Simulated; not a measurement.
This cell of HgI$_{2}$ (space group P4_2/nmc) is off equilibrium:

```
CELL_PARAMETERS angstrom
      4.41365     0.00000     0.00000
      0.00000     4.41365     0.00000
      0.00000     0.00000    12.34450
ATOMIC_POSITIONS crystal
  Hg 0.00000 0.00000 0.50000
  Hg 0.50000 0.50000 0.00000
  I  0.50000 0.00000 0.14420
  I  0.52296 0.02296 0.60937
  I  0.00000 0.50000 0.35580
  I  0.00000 0.50000 0.85580
```

Method: PBE-D3(BJ) (plane waves to 420 eV, PAW, scalar-relativistic). k mesh 6×6×3 (Γ-centred), Fermi-Dirac smearing 0.05 eV. The energy includes the smearing's −TS. Compression counts positive. HgI2 was relaxed with its symmetry unable to fall. Spin-orbit coupling is left out, though Hg and I are heavy.

### Question
Predict the force on every atom, in eV/Å.

### Answer
```json
[
 {"atom": "Hg1", "Fx": "1.272", "Fy": "-0.217", "Fz": "-1.881"},
 {"atom": "Hg2", "Fx": "-0.006", "Fy": "-0.002", "Fz": "0.115"},
 {"atom": "I3", "Fx": "0.001", "Fy": "0.004", "Fz": "-0.064"},
 {"atom": "I4", "Fx": "-1.384", "Fy": "0.113", "Fz": "2.398"},
 {"atom": "I5", "Fx": "0.095", "Fy": "0.094", "Fz": "-0.407"},
 {"atom": "I6", "Fx": "0.023", "Fy": "0.007", "Fz": "-0.161"}
]
```

### Question
Give the stress tensor in GPa and the pressure.

### Answer
```
   4.35    -0.09    -1.32
  -0.09     0.32     0.00
  -1.32     0.00     2.32
```
The pressure, a third of the trace, is 2.33 GPa.

### Question
In it atom 4 sits (0.101, 0.101, -0.430) Å away from its relaxed site. What is its energy relative to the relaxed cell?

### Answer
515 meV/cell.

(For displaced atoms, the force is minus the slope of the energy, and its curvature is a force constant, which sets phonon frequencies.)
